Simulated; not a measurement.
Method: DFT PBE, scalar-relativistic, plane waves, PAW. Settings: cutoff 420 eV, Γ-centred meshes spaced at most about 0.3 Å⁻¹, and about 0.25 Å⁻¹ or finer for metals (2π included), Gaussian smearing. No spin polarisation.

These are static total energies at zero pressure.

Task: Order these relaxed structures of MgBF2 by energy, lowest first, with the energy over the lowest of them.
1.

```cif
data_structure
_symmetry_space_group_name_H-M 'Cm'
_symmetry_Int_Tables_number 8
_cell_length_a 5.3282
_cell_length_b 3.0772
_cell_length_c 6.9404
_cell_angle_alpha 90.000
_cell_angle_beta 90.983
_cell_angle_gamma 90.000
_cell_volume 113.78
loop_
_atom_site_label
_atom_site_type_symbol
_atom_site_symmetry_multiplicity
_atom_site_Wyckoff_symbol
_atom_site_fract_x
_atom_site_fract_y
_atom_site_fract_z
_atom_site_occupancy
Mg1 Mg 2 a 0.95530 0.00000 0.24572 1
B1 B 2 a 0.62739 0.00000 0.49378 1
F1 F 2 a 0.63164 0.00000 0.68260 1
F2 F 2 a 0.28567 0.00000 0.11115 1
```

2.

```cif
data_structure
_symmetry_space_group_name_H-M 'Pmma'
_symmetry_Int_Tables_number 51
_cell_length_a 2.8263
_cell_length_b 6.8093
_cell_length_c 5.7718
_cell_angle_alpha 90.000
_cell_angle_beta 90.000
_cell_angle_gamma 90.000
_cell_volume 111.08
loop_
_atom_site_label
_atom_site_type_symbol
_atom_site_symmetry_multiplicity
_atom_site_Wyckoff_symbol
_atom_site_fract_x
_atom_site_fract_y
_atom_site_fract_z
_atom_site_occupancy
Mg1 Mg 2 e 0.25000 0.00000 0.24857 1
B1 B 2 f 0.25000 0.50000 0.60661 1
F1 F 4 k 0.75000 0.33011 0.25232 1
```

3.

```cif
data_structure
_symmetry_space_group_name_H-M 'Pm'
_symmetry_Int_Tables_number 6
_cell_length_a 2.7300
_cell_length_b 2.7285
_cell_length_c 7.1325
_cell_angle_alpha 90.000
_cell_angle_beta 100.316
_cell_angle_gamma 90.000
_cell_volume 52.27
loop_
_atom_site_label
_atom_site_type_symbol
_atom_site_symmetry_multiplicity
_atom_site_Wyckoff_symbol
_atom_site_fract_x
_atom_site_fract_y
_atom_site_fract_z
_atom_site_occupancy
Mg1 Mg 1 b 0.61586 0.50000 0.04436 1
B1 B 1 a 0.00140 0.00000 0.80105 1
F1 F 1 a 0.17976 0.00000 0.17981 1
F2 F 1 a 0.91371 0.00000 0.61355 1
```

4.

```cif
data_structure
_symmetry_space_group_name_H-M 'P-1'
_symmetry_Int_Tables_number 2
_cell_length_a 3.1081
_cell_length_b 4.3534
_cell_length_c 6.6616
_cell_angle_alpha 94.879
_cell_angle_beta 96.014
_cell_angle_gamma 98.007
_cell_volume 88.31
loop_
_atom_site_label
_atom_site_type_symbol
_atom_site_symmetry_multiplicity
_atom_site_Wyckoff_symbol
_atom_site_fract_x
_atom_site_fract_y
_atom_site_fract_z
_atom_site_occupancy
Mg1 Mg 2 i 0.18927 0.90912 0.29106 1
B1 B 2 i 0.24739 0.54840 0.97148 1
F1 F 2 i 0.69780 0.77594 0.44723 1
F2 F 2 i 0.27138 0.80766 0.82091 1
```

5.

```cif
data_structure
_symmetry_space_group_name_H-M 'P2_1/m'
_symmetry_Int_Tables_number 11
_cell_length_a 5.2861
_cell_length_b 3.1317
_cell_length_c 7.2283
_cell_angle_alpha 90.000
_cell_angle_beta 92.432
_cell_angle_gamma 90.000
_cell_volume 119.55
loop_
_atom_site_label
_atom_site_type_symbol
_atom_site_symmetry_multiplicity
_atom_site_Wyckoff_symbol
_atom_site_fract_x
_atom_site_fract_y
_atom_site_fract_z
_atom_site_occupancy
Mg1 Mg 2 e 0.95383 0.75000 0.32197 1
B1 B 2 e 0.42634 0.75000 0.00398 1
F1 F 2 e 0.76426 0.25000 0.84929 1
F2 F 2 e 0.22978 0.75000 0.81484 1
```

Result: 4 (0 meV/atom), 5 (321 meV/atom), 1 (414 meV/atom), 2 (481 meV/atom), 3 (521 meV/atom). Forms: cell 4 P-1; cell 5 P2_1/m; cell 1 Cm; cell 2 Pmma; cell 3 Pm. Counting F atoms around B and Mg (those within 1.25 times the shortest such distance or 1.15 times the sum of covalent radii; a plus sign parts nearer from farther groups; the shortest distance is added where it exceeds 1.18 times the sum of covalent radii): cell 4 has Mg 5, B 1; cell 5 has Mg 3, B 1+1; cell 1 has Mg 3, B 1; cell 2 has Mg 4 from 2.7 Å, B 2; cell 3 has Mg 4, B 1. Cell 4 holds B–B chains (shortest 1.63 Å); cell 5 holds B–B chains (shortest 1.75 Å); cell 2 holds B–B chains (shortest 1.87 Å) (bonds between like non-metal atoms; other contacts aren't counted). Origin: cell 1, cell 2 and cell 3, invented; cell 4 and cell 5, each invented, then shaken at random and relaxed again.

Weakly bound directions are ill-defined at this level, which has no dispersion term (Cm, Pm), and this can change margins and order among such cells. In Cm, Pm an odd number of electrons in the primitive cell allows no gap without spin; a larger cell or a magnetic state could open one. Cells relaxed within their symmetry can be saddle points. Some types were kept out of the candidates beforehand, so the set may lack a known form.
